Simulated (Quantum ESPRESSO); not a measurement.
pw.x input (Quantum ESPRESSO 7.5; PBE, PseudoDojo stringent norm-conserving files, scalar-relativistic):

```
&CONTROL
  calculation = 'scf'
  pseudo_dir = './pseudo'
  outdir = './out'
  tprnfor = .true.
  tstress = .true.
/
&SYSTEM
  ibrav = 0
  nat = 4
  ntyp = 3
  ecutwfc = 114.0
  ecutrho = 456.0
  occupations = 'smearing'
  smearing = 'fd'
  degauss = 0.002
  nbnd = 42
/
&ELECTRONS
  conv_thr = 4e-10
/
ATOMIC_SPECIES
P 30.9738 P.upf
Ga 69.7230 Ga.upf
As 74.9216 As.upf
CELL_PARAMETERS angstrom
  1.962407481788   1.132996487870   6.405307047000
 -1.962407481788   1.132996487870   6.405307047000
  0.000000000000  -2.265992975741   6.405307047000
ATOMIC_POSITIONS crystal
P   0.374880164000   0.374880164000   0.374880164000
Ga   0.002499488100   0.002499488100   0.002499488100
Ga   0.497469724900   0.497469724900   0.497469724900
As   0.875147623100   0.875147623100   0.875147623100
K_POINTS automatic
8 8 8 0 0 0
```

End of the output:

```

[...]
     the Fermi energy is     9.6956 ev
!    total energy              =   -1617.78578244 Ry
     estimated scf accuracy    <          1.7E-10 Ry
     smearing contrib. (-TS)   =      -0.00000000 Ry
     internal energy E=F+TS    =   -1617.78578244 Ry
     The total energy is F=E-TS. E is the sum of the following terms:
     one-electron contribution =   -1519.50515045 Ry
     hartree contribution      =     744.16805954 Ry
     xc contribution           =    -162.89509428 Ry
     ewald contribution        =    -679.55359725 Ry
     convergence has been achieved in  10 iterations
     Forces acting on atoms (cartesian axes, Ry/au):
     atom    1 type  1   force =     0.00000000    0.00000000   -0.00052208
     atom    2 type  2   force =     0.00000000    0.00000000    0.00125221
     atom    3 type  2   force =     0.00000000    0.00000000   -0.00124291
     atom    4 type  3   force =     0.00000000    0.00000000    0.00051279
     Total force =     0.001910     Total SCF correction =     0.000045
     Computing stress (Cartesian axis) and pressure
          total   stress  (Ry/bohr**3)                   (kbar)     P=       29.64
   0.00019842   0.00000000  -0.00000000           29.19        0.00       -0.00
   0.00000000   0.00019842   0.00000000            0.00       29.19        0.00
   0.00000000   0.00000000   0.00020767            0.00        0.00       30.55
```
In a gapped system the printed Fermi energy is only some level inside the gap.

Spin-orbit coupling is not included.

Geometry relaxed with PBEsol.
